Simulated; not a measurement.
Hf$_{2}$CF$_{2}$:
```yaml
crystal:
  lattice:
    - [3.27453, 0.00000, 0.00000]
    - [-1.63726, 2.83582, 0.00000]
    - [0.00000, 0.00000, 37.00000]
  atoms:
    - { symbol: F, position: [0.33333, 0.66667, 0.43102] }
    - { symbol: Hf, position: [0.66667, 0.33333, 0.46756] }
    - { symbol: C, position: [0.00000, 0.00000, 0.50000] }
    - { symbol: Hf, position: [0.33333, 0.66667, 0.53244] }
    - { symbol: F, position: [0.66667, 0.33333, 0.56898] }
```
The layer is periodic in x and y and isolated along z.

Relaxed with PBE. Special points in fractions of this cell's reciprocal vectors: Γ (0.000, 0.000, 0.000); M (0.500, 0.000, 0.000); K (0.333, 0.333, 0.000).

Problem. List the band energies nearest the Fermi level at these points for the unnamed program at the PBE level (PAW).

Solution. In eV from the Fermi level; about four levels below and three above (degenerate sets whole), none deeper than 8.9 eV; points with the same levels are listed once.

```csv
k,below,above
Γ,-7.22 -7.22 -4.90 -3.43 -3.43,0.20 0.20 0.59
M,-5.18 -3.80 -3.45 -2.36,2.50 3.15 3.46
K,-7.32 -7.32 -4.82 -4.82 -3.79,0.41 1.19 1.19
```

Space group P-3m1 (M2XT2 MXene (fcc sites)-type). The layer was typed in or built on a layer type; whether it exists free-standing was not checked. Symmetry was held in the PBE relaxation; its stability against distortions is not shown here. The run is not spin-polarised. Spin–orbit coupling is left out wherever it is not named.

Potentials: the later of the program's two PAW sets.
